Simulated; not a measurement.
MnZn (P-6m2), the program, DFT, PBEsol, all-electron PAW with datasets made for the crystal, scalar-relativistic.

Command: `dft run input.yaml --threads 2 --pin off --max-ram 5120MiB --backend cpu --events-out ev --progress --plain --runs-dir out`

```yaml
crystal:
  lattice:
    - [2.6414918477, 0.0, 0.0]
    - [-1.3207459238, 2.287599044, 0.0]
    - [0.0, 0.0, 4.400949]
  atoms:
    - { symbol: Mn, position: [0.6666666667, 0.3333333333, 0.5], spin: 2.3, spin_axis: [1.0, 0.0, 0.0] }
    - { symbol: Zn, position: [0.3333333333, 0.6666666667, 0.0] }
magnetization:
  noncollinear: true
  spin_spiral: { q: [0.0, 0.0, 0.1666666667] }
kpoints:
  mp_grid: { grid: [14, 14, 12] }
scf:
  occupations: { method: fermi_dirac, width: 0.08 }
  lower_state_search: "off"
hamiltonian:
  xc: pbesol
  pseudopotentials: { kind: all_electron, datasets: crystal }
output:
  eigenvalues: false
```

Output:

```
Error: hamiltonian.pseudopotentials.datasets: crystal, beside a feature not held to (magnetization.noncollinear: true (seeded moments / magnetic spinor_matrix: blocks outside magnetic_configurations: / constraints / a magnetic field); magnetization.noncollinear: true (starting moments on no common axis / none beside spinor_matrix: blocks / a magnetic field across the moments / constraints lacking a seeded axis / a spin spiral); magnetization.spin_spiral) — the datasets of this kind: all_electron run are made for its crystal, and no such run has been held to what stands beside, or a reason given rules it out; change each as told or leave it out, or set another kind (and leave the keys of all_electron out)
```

Task: What is wrong with this input?

Result: Datasets made for the crystal don't serve non-collinear moments.

Run time: the run behind this (2 atoms in its input) lasted 0.24 s of wall time on 2 threads of Intel Xeon 6975P-C (Granite Rapids), with a peak memory of 0.19 GiB. The host was shared, and the program was a development build.
